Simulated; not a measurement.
# How far is this Mo3W from the hull?

All numbers below come from DFT PBE, scalar-relativistic, plane waves, PAW. Settings: cutoff 420 eV, Γ-centred meshes spaced at most about 0.3 Å⁻¹, and about 0.25 Å⁻¹ or finer for metals (2π included), Gaussian smearing. No spin polarisation.

Formation energies are uncorrected and refer to the elements' standard structures at the same level.

Temperature and zero-point effects are left out. For metals, differences of a few meV/atom aren't resolved. These runs have no spin–orbit coupling, which can matter for W.

The competitors are the elements and 1 reference phase of this chemical system (from databases or known types: MoW), relaxed at the same level; other known phases may be missing.

The candidate was reached from: Mo and W ordered on fcc sites.

```
CELL_PARAMETERS angstrom
3.16594 0.00000 0.00000
0.00000 3.16594 0.00000
0.00000 0.00000 6.33650
ATOMIC_POSITIONS crystal
Mo 0.00000 0.00000 0.75067
Mo 0.50000 0.50000 0.00000
Mo 0.00000 0.00000 0.24933
W 0.50000 0.50000 0.50000
```

The lowest competing mixture at this composition:

```csv
phase,space group,source,share of atoms,ΔE_f (eV/atom)
Mo,-,element,0.5000,0.000
MoW,Cmmm (No. 65),Materials Project,0.5000,-0.002
```

Task: What are the hull's energy here, the candidate's formation energy and its margin?

Result: The hull lies at -0.001 eV/atom, the weighted sum of the last column. The candidate has -0.002 eV/atom, which is level with it within the noise. The candidate matches no cell in the subsets of the Crystallography Open Database and the Materials Project at hand.
